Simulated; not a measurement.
Crystals of one structure type (zinc blende) and one family of elements, relaxed and computed with DFT-PBEsol with PAW potentials.

```tsv
crystal	V (Å³/atom)	B₀ by P(V) fit (GPa)
BN	5.86	385
AlN	10.48	200
GaN	11.38	188
BP	11.54	169
BAs	13.55	?
GaAs	22.66	69.0
InP	25.40	66.7
```

Problem. Fit a straight line to ln B₀ against ln V and predict the withheld value.

Solution. Least squares on the 6 shown rows: ln B₀ = -1.25 × ln V + (8.207), with a scatter of 5.0 %. For BAs this gives 141. The run itself gave 140, a miss of 0.7 % of that.

All cells were relaxed under the symmetry of their starts (and spin orders); stability against distortions was not tested throughout. Spin–orbit coupling is left out wherever it is not named.

Potentials: the earlier of the program's two PAW sets. The files were generated under PBE; for other functionals the program regenerates the frozen cores, and for LDA and PBEsol the local potential too.
